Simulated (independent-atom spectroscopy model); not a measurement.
## Mn₂FeN₂: electron backscattering and penetration

Material: Mn₂FeN₂, density 6.916 g/cm³ (from a DFT-relaxed cell). Monte Carlo simulation with 6000 electron tracks, free-atom Dirac elastic cross sections and the Joy-Luo stopping power; no straggling, secondaries or channelling.

Beam tilt 60° from the normal.

```
beam (keV)  backscatter coefficient  mean exit energy / beam energy  depth holding 99 % of tracks (nm)  median deposition depth (nm)  radius holding 90 % of exits (nm)
         2                     0.44                            0.71                                 28                           6.7                                 19
         7                     0.47                            0.75                                200                            52                                130
        10                     0.47                            0.75                                360                            94                                240
```

Run: 0.50 s of CPU time on 1 thread of Intel(R) Xeon(R) Processor @ 2.60GHz (shared host), peak memory 0.87 GiB.
